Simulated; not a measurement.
According to the unnamed program at the PBEsol level (PAW), VSiB in the orthorhombic phase (Cmcm; Si on 4c, B on 4c, V on 4c) relaxes to a = 3.086 Å, b = 12.651 Å, c = 3.036 Å. Its formation energy from the elements is -0.67 eV/atom, with no fitted shifts.

Electronic character: metallic (no gap). The magnetic state found is non-magnetic (starting moments vanished).

An equation-of-state fit gives a bulk modulus of 235 GPa.

The start of the workflow was typed in or built on a structure type; neither database checked (COD, Materials Project) lists it. Its standing as an ambient phase is unchecked. The PBEsol relaxation kept the symmetry of its start; whether a distortion lowers the energy is not shown. The workflow began spin-polarised and lost its moments. The references are the lowest solids computed at this level, not always the standard phases.

Potentials: the earlier of the program's two PAW sets. The files were generated under PBE; for other functionals the program regenerates the frozen cores, and for LDA and PBEsol the local potential too.
